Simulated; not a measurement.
Data:

Hf3N4 (space group R-3m)

Space group R-3m, hexagonal axes (No. 166); a = b = 3.3846 Å, c = 24.9461 Å, α = β = 90.00°, γ = 120.00°

```
atom  site  symmetry       x       y       z
----  ----  --------  ------  ------  ------
Hf      6c        3m  0.0000  0.0000  0.2223
Hf      3a       -3m  0.0000  0.0000  0.0000
N       6c        3m  0.0000  0.0000  0.3783
N       6c        3m  0.0000  0.0000  0.1324
```
(The calculation used a cell of 7 atoms; values per cell refer to that cell.)

E(V) scan at fixed shape, V₀ the volume above. The atoms relax within the cell's symmetry.

All values below come from PBEsol (plane waves to 420 eV, PAW, scalar-relativistic). k mesh 11×11×11 (Γ-centred), Fermi-Dirac smearing 0.05 eV. Energies are smeared free energies. Stress and pressure are positive under compression. With the shape held, the modulus is that of even scaling; a crystal free to change shape is softer. Hf3N4 is run without spin polarisation. Hf3N4 was relaxed with its symmetry unable to fall. Spin-orbit coupling is left out, though Hf is heavy. This structure of Hf3N4 comes from the Materials Project and wasn't matched to a measured cell, so whether it has been observed is unchecked; the measured ambient cells at hand have space group No. 220. The zero of ΔE is the relaxed starting cell.

The scan covers V/V₀ from 0.940 to 1.060 in 13 points.

### Question
What pressure does the cell carry at V/V₀ = 0.940?

### Answer
16.1 GPa.

### Question
What is ΔE at V/V₀ = 1.060?

### Answer
27.3 meV/atom.

### Question
What is ΔE at V/V₀ = 0.940?

### Answer
33.6 meV/atom.

(Under strain, the slope of the energy per volume gives the stress and its curvature an elastic modulus.)
